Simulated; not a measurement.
CmSe2 (fluorite structure)

The computed numbers are results of PBE with spin–orbit coupling (two-component spinors) in a plane-wave PAW code at 420 eV, 8×8×8 k-mesh, Gaussian smearing of 0.05 eV; PAW files: the program's generated set soft_2.

```
Cm Se
1.0
     0.00000    3.44004    3.44004
     3.44004    0.00000    3.44004
     3.44004    3.44004    0.00000
Cm Se
1 2
Direct
  0.00000 0.00000 0.00000
  0.25000 0.25000 0.25000
  0.75000 0.75000 0.75000
```

This is a trial structure; measured cells of the compound in the Crystallography Open Database are in space group P4/nmm.

Starting moments: Cm 6.0 μB on each such atom, all parallel. Spin axis [100] (Cartesian).

The run ends ferromagnetic, with site spin moments Cm 5.65; Se -0.18 μB.

Question: Which orbitals carry the states at the Fermi level, and how many states are there?

Answer: Within 0.1 eV of it: Se 4p 73 %, Cm 5f 16 %, Cm 6d 9 % (shares among the projected shells). The Fermi level sits on a steep edge: the density of states is 2.7, 1.3 and 1.1 states/eV per cell at −0.1, 0 and +0.1 eV.

Density of states (tetrahedra, averaged over 0.4 eV; states/eV per cell of 3 atoms; energy in eV from the Fermi level; projections on Löwdin-orthogonalised atomic orbitals, summed over sites):

```
    E  total  Se 4p  Cm 5f j=7/2  Cm 5f j=5/2  Cm 6d  Cm 7s
-4.85    0.0    0.0          0.0          0.0    0.0    0.0
-4.45    0.4    0.3          0.0          0.0    0.1    0.1
-4.05    1.2    0.8          0.0          0.0    0.1    0.2
-3.65    1.2    0.9          0.0          0.0    0.1    0.1
-3.25    5.4    3.9          0.1          0.2    1.0    0.1
-2.85    4.9    2.8          0.3          1.0    0.7    0.1
-2.45    6.8    2.1          0.9          3.3    0.4    0.1
-2.05    6.9    1.4          2.0          3.3    0.2    0.1
-1.65    4.9    1.5          1.9          1.2    0.2    0.0
-1.25    4.0    1.6          1.8          0.3    0.2    0.0
-0.85    3.2    1.9          0.7          0.2    0.3    0.0
-0.45    4.1    2.9          0.4          0.2    0.5    0.0
-0.05    2.4    1.7          0.2          0.1    0.2    0.0
 0.35    1.3    1.0          0.1          0.1    0.1    0.0
 0.75    0.5    0.4          0.0          0.1    0.0    0.0
 1.15    1.6    0.2          0.5          0.9    0.0    0.0
 1.55    5.9    0.3          3.0          2.5    0.1    0.0
 1.95    5.1    0.2          3.6          1.1    0.1    0.0
 2.35    5.0    0.2          4.1          0.3    0.2    0.1
 2.75    1.6    0.2          0.3          0.0    0.9    0.1
 3.15    2.5    0.2          0.0          0.0    2.0    0.1
 3.55    2.4    0.2          0.0          0.0    1.9    0.1
 3.95    1.9    0.1          0.0          0.0    1.5    0.1
```

Of the 7.20 f electrons on Cm, 3.93 have j = 5/2 and 3.27 have j = 7/2, a share of 55 % in j = 5/2. Without spin–orbit coupling the share would be 6/14 = 43 %, in the jj limit 83 %, so the shell stands 29 % of the way to jj coupling; exchange, which aligns spins across both levels, holds it back.

Without a U the 5f levels of Cm lie too near the Fermi level, so their share of the states there, and what hangs on it, is overstated. Site moments are of spin, integrated over Gaussian weights of 0.5 Å, which gives about a tenth less on f atoms than spheres do. Only parallel moments were tried, so the real magnetic order may be another.

A lower state of the open shells can't be excluded.

On the Cm 5f shell the spin moment is 6.26 μB and the orbital moment 0.22 μB, parallel to it, 6.48 μB net (projected on atomic orbitals, along the moments' axis).

Cost: of two timed runs behind this (inputs of 3 atoms), the shorter took 96 s of wall time and the longer 2.6 min, on 4 threads (processor not recorded). Of these: PBE single point with spin-orbit coupling, 96 s. Launch command: `dft run input.yaml --threads 4 --pin off --max-ram 6144MiB --backend cpu --events-out ev --progress --plain --runs-dir out`. The program was a development build.
